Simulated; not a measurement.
**RaBr2 (fluorite structure)**

Computed with an electronic-structure code (plane waves, PAW, 600 eV cutoff): PBE, scalar-relativistic, no spin polarisation, 6×6×6 k-mesh, Gaussian smearing of 0.05 eV; PAW files: the program's generated set soft_2.

```yaml
crystal:
  lattice:
    - [0.00000, 3.97294, 3.97294]
    - [3.97294, 0.00000, 3.97294]
    - [7.94587, 7.94587, 0.00000]
  atoms:
    - { symbol: Ra, position: [0.00000, 0.00000, 0.00000] }
    - { symbol: Br, position: [0.25000, 0.25000, 0.12500] }
    - { symbol: Br, position: [0.75000, 0.75000, 0.37500] }
    - { symbol: Ra, position: [0.00000, 0.00000, 0.50000] }
    - { symbol: Br, position: [0.25000, 0.25000, 0.62500] }
    - { symbol: Br, position: [0.75000, 0.75000, 0.87500] }
```

This is a trial structure made by placing the elements on a prototype's sites, so it needn't be the stable form.

The cell above (space group Fm-3m at a tolerance of 0.05 Å) comes from a relaxation within its symmetry on a finer mesh. All atoms were then moved at random (spread 0.05 Å) and the cell was relaxed without symmetry at fixed volume.

Is the structure a local minimum under this test?

It returns: the energy ends within 0.1 meV/atom of the undisturbed cell and space group Fm-3m is found again (tolerance 0.05 Å). The test covers only distortions that fit this cell.

These numbers lack spin–orbit coupling.

Wall times with 6 atoms in the input, where recorded: PBE single point, 8.8 s; PBE fixed-volume relaxation, 2.7 min. They ran on 2 threads of AMD EPYC 9R45 (Zen 5). Launch command: `dft run input.yaml --threads 2 --pin off --max-ram 3072MiB --backend cpu --events-out ev --progress --plain --runs-dir out`. This isn't a like-for-like benchmark. The hosts were shared, so the times are rough. The program was a development build.
